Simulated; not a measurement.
Values for one crystal, relaxed and computed with plane-wave PAW PBEsol; other levels are named.

| Item | Result |
|---|---|
| Volume per atom | 13.86 Å³ |
| Band gap | 0.97 eV (indirect) |
| HSE06 gap on the PBEsol cell | 2.54 eV |
| Hole effective mass with spin–orbit coupling | 1.2, 1.2, 7.1 mₑ (principal values) |
| Electron effective mass | 0.16 mₑ (isotropic) |
| Bulk modulus (Birch–Murnaghan fit) | 141 GPa |
| Electron effective mass with spin–orbit coupling | 0.16 mₑ (isotropic) |

Question: Which of these materials gives this?
A. Li2O2, P6_3/mmc (Li on 2a, Li on 2c, O on 4f)
B. TaAgO3, R-3c (Ta on 6b, Ag on 6a, O on 18e)
C. InF3, R-3c (In on 6b, F on 18e)
D. CdIn2O4, spinel

Answer: D, CdIn2O4, spinel

Space group Fd-3m (spinel). The cell was relaxed with PBEsol under the symmetry of its start. Spin–orbit coupling is left out wherever it is not named.

Potentials: the later of the program's two PAW sets.
